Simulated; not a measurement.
**Question.** Each is relaxed and computed with DFT-PBEsol with PAW potentials. Which is the only metal?
(A) SrSnS3, Pnma (Pearson symbol oP20)
(B) SiGe, wurtzite
(C) SrMoO4, I4_1/a (Sr on 4a, Mo on 4b, O on 16f)
(D) SrGe2Au2, I4/mmm (Sr on 2a, Ge on 4e, Au on 4d)

**Answer.** D, SrGe2Au2, I4/mmm (Sr on 2a, Ge on 4e, Au on 4d). SrGe2Au2: metal; SiGe: gap 0.35 eV (indirect); SrSnS3: gap 0.66 eV (indirect); SrMoO4: gap 3.72 eV (direct). Standing as an ambient phase not checked: SrGe2Au2, I4/mmm (Sr on 2a, Ge on 4e, Au on 4d); SiGe, wurtzite; SrSnS3, Pnma (Pearson symbol oP20); SrMoO4, I4_1/a (Sr on 4a, Mo on 4b, O on 16f). All cells were relaxed under the symmetry of their starts (and spin orders); stability against distortions was not tested throughout. Rows with no word on spin ran without spin polarisation. Scalar-relativistic: spin–orbit coupling is off unless named, which matters more the heavier the elements.

Potentials: the later of the program's two PAW sets.
